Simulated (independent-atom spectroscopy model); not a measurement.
## X-ray reflectivity of Co / Si

Calculated: specular X-ray reflectivity by Parratt recursion with Névot-Croce roughness and Henke factors; no beam divergence or background; θ is the grazing angle of incidence, not 2θ. Photon energy 17479.3 eV; layers from the top.

```
layer  density (g/cm³)  thickness (nm)  roughness of its top (nm)
   Co             8.28            4.54                       0.95
   Si             2.33       substrate                       0.46
```

(θ (°), log₁₀ R): (0.100, -0.03), (0.150, -0.40), (0.200, -0.74), (0.250, -1.12), (0.300, -1.56), (0.350, -2.08), (0.400, -2.74), (0.450, -3.70), (0.500, -4.21), (0.550, -3.77), (0.600, -3.68), (0.650, -3.78), (0.700, -3.98), (0.750, -4.25), (0.800, -4.55), (0.850, -4.83), (0.900, -5.03), (0.950, -5.18), (1.000, -5.31), (1.050, -5.46), (1.100, -5.63), (1.150, -5.81), (1.200, -5.99), (1.250, -6.18), (1.300, -6.37), (1.350, -6.55), (1.400, -6.73), (1.450, -6.92), (1.500, -7.10), (1.550, -7.30), (1.600, -7.49), (1.650, -7.69), (1.700, -7.89), (1.750, -8.09), (1.800, -8.29), (1.850, -8.50), (1.900, -8.71), (1.950, -8.93)

The reflectivity stays below one half from 0.15° on. Away from its ends the grid shows 1 minimum deeper than 0.02 in log₁₀ R, and log₁₀ R is -8.9 at 1.95°.
